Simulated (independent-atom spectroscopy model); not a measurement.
**X-ray reflectivity of Bi₂Se₃ / SiC**

Calculated: specular X-ray reflectivity by Parratt recursion with Névot-Croce roughness and Henke factors; no beam divergence or background; θ is the grazing angle of incidence, not 2θ. Photon energy 8047.8 eV; layers from the top.

| layer | density (g/cm³) | thickness (nm) | roughness of its top (nm) |
| --- | --- | --- | --- |
| Bi₂Se₃ | 5.86 | 2.6 | 0.41 |
| SiC | 3.21 | substrate | 0.74 |

| θ (°) | log₁₀ R |
| --- | --- |
| 0.1 | -0.02 |
| 0.15 | -0.03 |
| 0.2 | -0.05 |
| 0.25 | -0.10 |
| 0.3 | -0.88 |
| 0.35 | -1.25 |
| 0.4 | -1.51 |
| 0.45 | -1.71 |
| 0.5 | -1.88 |
| 0.55 | -2.04 |
| 0.6 | -2.18 |
| 0.65 | -2.31 |
| 0.7 | -2.44 |
| 0.75 | -2.56 |
| 0.8 | -2.68 |
| 0.85 | -2.80 |
| 0.9 | -2.92 |
| 0.95 | -3.03 |
| 1 | -3.15 |
| 1.05 | -3.27 |
| 1.1 | -3.39 |
| 1.15 | -3.51 |
| 1.2 | -3.62 |
| 1.25 | -3.74 |
| 1.3 | -3.86 |
| 1.35 | -3.97 |
| 1.4 | -4.08 |
| 1.45 | -4.19 |
| 1.5 | -4.29 |
| 1.55 | -4.39 |
| 1.6 | -4.48 |
| 1.65 | -4.57 |
| 1.7 | -4.64 |
| 1.75 | -4.72 |
| 1.8 | -4.79 |
| 1.85 | -4.85 |
| 1.9 | -4.92 |
| 1.95 | -4.98 |
| 2 | -5.04 |
| 2.05 | -5.10 |
| 2.1 | -5.16 |
| 2.15 | -5.23 |
| 2.2 | -5.29 |
| 2.25 | -5.36 |
| 2.3 | -5.42 |
| 2.35 | -5.49 |
| 2.4 | -5.56 |
| 2.45 | -5.63 |
| 2.5 | -5.70 |
| 2.55 | -5.78 |
| 2.6 | -5.85 |
| 2.65 | -5.92 |
| 2.7 | -6.00 |
| 2.75 | -6.07 |
| 2.8 | -6.15 |
| 2.85 | -6.22 |
| 2.9 | -6.30 |
| 2.95 | -6.38 |
| 3 | -6.45 |
| 3.05 | -6.53 |

The reflectivity stays below one half from 0.3° on. Away from its ends the grid shows no minima deeper than 0.02 in log₁₀ R, and log₁₀ R is -6.5 at 3.05°.
